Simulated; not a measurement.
NaYS₂ (space group R-3m)

Space group R-3m, hexagonal axes (No. 166); a = b = 3.976 Å, c = 19.858 Å, α = β = 90.00°, γ = 120.00°

```
atom  site  symmetry       x       y       z
----  ----  --------  ------  ------  ------
Na      3a       -3m  0.0000  0.0000  0.0000
Y       3b       -3m  0.0000  0.0000  0.5000
S       6c        3m  0.0000  0.0000  0.2428
```
(The calculation used a cell of 4 atoms; values per cell refer to that cell.)

Grid over V/V₀ and (c/a)/(c/a)₀, subscript 0 meaning the relaxed cell; the conventional c axis lies along z; no internal relaxation.

The numbers are results of r2SCAN (plane waves to 500 eV, PAW, scalar-relativistic), not measurements. k mesh 10×10×10 (Γ-centred), Fermi-Dirac smearing 0.05 eV. E stands for the smeared free energy. As the atoms are clamped, bonds stretch with the cell, which overstates energies and stresses. NaYS2 is run without spin polarisation. NaYS2 was relaxed with its symmetry unable to fall. The zero of ΔE is the relaxed starting cell.

Task: Estimate the ΔE (meV/atom) for all points of the grid V/V₀ = 0.920, 0.947, 0.973, 1.000, 1.027, 1.053, 1.080 by (c/a)/(c/a)₀ = 0.920, 0.947, 0.973, 1.000, 1.027, 1.053, 1.080.

Result: ΔE (meV/atom), with V/V₀ across and (c/a)/(c/a)₀ down:

```
(c/a)/(c/a)₀ \ V/V₀  0.920  0.947  0.973  1.000  1.027  1.053  1.080
-------------------  -----  -----  -----  -----  -----  -----  -----
0.920                 46.6   29.6   21.1   20.0   25.3   36.3   52.2
0.947                 38.4   20.3   10.9    8.9   13.4   23.6   38.8
0.973                 34.4   15.3    5.0    2.2    6.0   15.6   30.1
1.000                 34.4   14.6    3.5    0.0    3.2   12.1   26.2
1.027                 38.5   18.0    6.2    2.2    4.8   13.3   26.8
1.053                 46.6   25.5   13.3    8.7   10.9   18.9   32.1
1.080                 58.7   37.2   24.5   19.5   21.3   29.0   41.9
```

(A scan under strain: stresses follow from slopes of the energy per volume, elastic moduli from its curvatures.)
